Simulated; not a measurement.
# CeB6, first-principles data

CeB6:
```yaml
crystal:
  lattice:
    - [4.11759, 0.00000, 0.00000]
    - [0.00000, 4.11759, 0.00000]
    - [0.00000, 0.00000, 4.11759]
  atoms:
    - { symbol: Ce, position: [0.50000, 0.50000, 0.50000] }
    - { symbol: B, position: [0.00000, 0.00000, 0.69867] }
    - { symbol: B, position: [0.00000, 0.00000, 0.30133] }
    - { symbol: B, position: [0.69867, 0.00000, 0.00000] }
    - { symbol: B, position: [0.30133, 0.00000, 0.00000] }
    - { symbol: B, position: [0.00000, 0.69867, 0.00000] }
    - { symbol: B, position: [0.00000, 0.30133, 0.00000] }
```
The run is spin-polarised; directions of the spins, atom by atom: ↓ 0 0 0 0 0 0.

Space group Pm-3m (No. 221); conventional cell a = 4.118 Å, b = 4.118 Å, c = 4.118 Å, α = 90.00°, β = 90.00°, γ = 90.00°.

Method: the unnamed program at the PBE level (PAW). Geometry: relaxed at this level of theory. Other levels are named where they apply.

**Cell and energy**

Volume per atom: 9.97 Å³
Density: 4.88 g/cm³
Formation energy from the elements (no fitted shifts): -0.52 eV/atom

**Electronic structure**

Electronic character: metallic (no gap)
Density of states at the Fermi level: 0.94 states/eV per atom (mean over ±0.08 eV)

**Magnetism**

- Magnetic order = ferromagnetic
- Net moment = 0.10 μB per atom

The workflow started from a Materials Project entry (that database holds measured and hypothetical structures alike); the Crystallography Open Database files this formula in space group No. 221, but the cells were not matched. Whether it is the stable phase at ambient conditions was not checked. The cell was relaxed with PBE under the symmetry of its start; whether a distortion lowers the energy is not shown. Magnetic state: ferromagnetic, chosen from 4 collinear starts compared on coarse meshes (ties went to the first, and starts can fall back to one state), not a proven ground state; this cell holds one Ce atom, so antiferromagnetic order between Ce atoms can't appear in it. The 4f shell is in the valence, and the state reached may lie above the lowest one. No Hubbard U is applied. The references are the lowest solids computed at this level, not always the standard phases. Scalar-relativistic: spin–orbit coupling is off unless named, which matters more the heavier the elements.

Potentials: the later of the program's two PAW sets.
